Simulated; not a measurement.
# TiSi, first-principles data

TiSi:
```yaml
crystal:
  lattice:
    - [1.81540, -2.07897, 0.00000]
    - [1.81540, 2.07897, 0.00000]
    - [0.00000, 0.00000, 3.81185]
  atoms:
    - { symbol: Ti, position: [0.50000, 0.50000, 0.00000] }
    - { symbol: Si, position: [0.00000, 0.00000, 0.50000] }
```

Space group Cmmm (No. 65); conventional cell a = 3.6308 Å, b = 4.1579 Å, c = 3.8119 Å, α = β = γ = 90.00°.

Method: r²SCAN (plane waves, PAW). Geometry: relaxed at this level of theory. Other levels are named where they apply.

Cell and energy:

```
Property                                                       Value
-----------------------------------------------------  -------------
Volume per atom                                             14.39 Å³
Density                                                   4.38 g/cm³
Formation energy from the elements (no fitted shifts)  -0.53 eV/atom
```

Electronic structure:

```
Item                                                                         Value
------------------------------------  --------------------------------------------
Electronic character                                             metallic (no gap)
Density of states at the Fermi level  0.49 states/eV per atom (mean over ±0.08 eV)
```

Mechanics:

```
Quantity                                                                                                                                   Result
--------------------------------------------  ---------------------------------------------------------------------------------------------------
Bulk modulus (Birch–Murnaghan fit)                                                                                                        132 GPa
Pressure derivative B′                                                                                                                        4.9
Elastic constants (relaxed ions, GPa)         C11 = 222, C22 = 150, C33 = 272, C12 = 110, C13 = 115, C23 = 101, C44 = 13.2, C55 = 158, C66 = 91.1
Mechanical stability                                                                                       stable (all eigenvalues of C positive)
Hill bulk and shear moduli                                                                                                       139 and 55.2 GPa
Young's modulus                                                                                                                           146 GPa
Poisson's ratio                                                                                                                              0.32
Debye temperature from the elastic constants                                                                                                487 K
```

Phonons:

```
Item                                            Value
-----------------------------  ----------------------
Highest zone-centre frequency                365 cm⁻¹
Zone-centre stability          no imaginary mode at Γ
```

Charges:

```
Quantity                      Value
-------------  --------------------
Bader charges  Ti +1.04, Si -1.04 e
```

The workflow started from a Materials Project entry (that database holds measured and hypothetical structures alike); the Crystallography Open Database copy checked does not list it. COD files the formula under space group No. 25, so this cell is another polymorph or a model. Its standing as an ambient phase is unchecked. The cell was relaxed with r²SCAN under the symmetry of its start. No spin polarisation was allowed. As this level gives no gap, shear constants depend on the k-mesh and smearing (Fermi–Dirac, 0.1 eV here). As this level gives no gap, phonon frequencies hold no LO–TO term and depend on the k-mesh and smearing (Fermi–Dirac, 0.1 eV here). On the denser mesh and wider smearing of the elastic run this cell carries a stress of 0.3 GPa. The references are the lowest solids computed at this level, not always the standard phases.

Potentials: the earlier of the program's two PAW sets. The files were generated under PBE; for other functionals the program regenerates the frozen cores, and for LDA and PBEsol the local potential too.
